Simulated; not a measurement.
A: SiC (wurtzite), a = b = 3.075 Å, c = 5.048 Å, α = β = 90.00°, γ = 120.00°
B: Ti$_{3}$Al (D019 type, space group P6_3/mmc), a = b = 5.747 Å, c = 4.632 Å, α = β = 90.00°, γ = 120.00°
C: hypothetical PbS (space group P6_3/mmc), a = 5.0008 Å, b = 5.0008 Å, c = 5.9823 Å, α = 90.00°, β = 90.00°, γ = 120.00°
D: ZnSiP₂ (chalcopyrite), a = 5.378 Å, b = 5.378 Å, c = 10.466 Å, α = 90.00°, β = 90.00°, γ = 90.00°
E: Hf2Ge (space group I4/mcm), a = b = 6.6009 Å, c = 5.2867 Å, α = β = γ = 90.00°

Scan: energy against volume (even scaling of the relaxed cell, symmetry kept). One method and one kind of scan serve all of them; meshes and ranges differ. All were relaxed with their symmetry unable to fall. Hf2Ge is run without spin polarisation. PbS was placed on the wurtzite prototype; in this space group it isn't among the measured cells at hand, so it is a hypothetical phase, unless it forms under other conditions; the measured ambient cells at hand have space group No. 225. Relaxed ZnSiP2 has the space group of a phase filed in the COD or a table of measured cells, and wasn't matched to it further. Spin-orbit coupling is left out. The relaxation of PbS began in P6_3mc and ended in this group. This structure of Hf2Ge comes from the Materials Project and wasn't matched to a measured cell, so whether it has been observed is unchecked. Ti3Al is run without spin polarisation.

Q: Order them by bulk modulus at fixed cell shape (fitted) (highest first) at the level r2SCAN (plane waves to 500 eV, PAW, scalar-relativistic).

A: A (228 GPa), E (141 GPa), B (121 GPa), D (93.6 GPa), C (44.7 GPa)

(A scan under strain: stresses follow from slopes of the energy per volume, elastic moduli from its curvatures.)
